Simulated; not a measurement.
Given:

NbN (rock salt) is sheared across one {100} plane: the third cell vector gains the shift, so faults repeat every 6.6 Å. The cut lies between planes 2.19 Å apart; the cell height is held.

```xyz
6
Lattice="3.0972 0.0000 0.0000 0.0000 3.0972 0.0000 1.5486 1.5486 6.5701" Properties=species:S:1:pos:R:3 pbc="T T T"
N      1.2905     1.2905     5.4751
N      1.2905     1.2905     1.0950
N      2.8391     2.8391     3.2851
Nb     2.8391     2.8391     5.4751
Nb     2.8391     2.8391     1.0950
Nb     1.2905     1.2905     3.2851
```

In-plane vectors a = (3.097, 0.000) Å, b = (0.000, 3.097) Å, area 9.59 Å². The shift is s times the vector a (length 3.097 Å), so s = 1 restores the start. The shift is rigid: no atom relaxes. γ = [E(shift) − E(0)] / area.

Calculation: PBEsol (plane waves to 420 eV, PAW, scalar-relativistic). k mesh 13×13×13 (Γ-centred), Fermi-Dirac smearing 0.05 eV. E is the zero-smearing estimate. With partly filled bands, the k mesh leaves noise in γ, roughly 0.02 J/m² as judged from a few cases. Faults lie only 6.6 Å apart, and holding the cell height and the atoms raises γ above its relaxed value. NbN is run without spin polarisation. NbN was relaxed with its symmetry unable to fall. This is a high-temperature form of NbN. The zero of γ is zero shift.

The scan covers s from 0.000 to 0.917 in 12 points.

Q: Does γ have a local minimum between the ends of the line, and at which s?

A: No computed point is one.

Q: At which s is γ highest?

A: s = 0.500.

Q: What is the highest γ among twelve even steps of s?

A: 2.73 J/m².

(The slope of γ gives the shear force per area between the displaced halves; near zero shift its curvature is an elastic stiffness.)
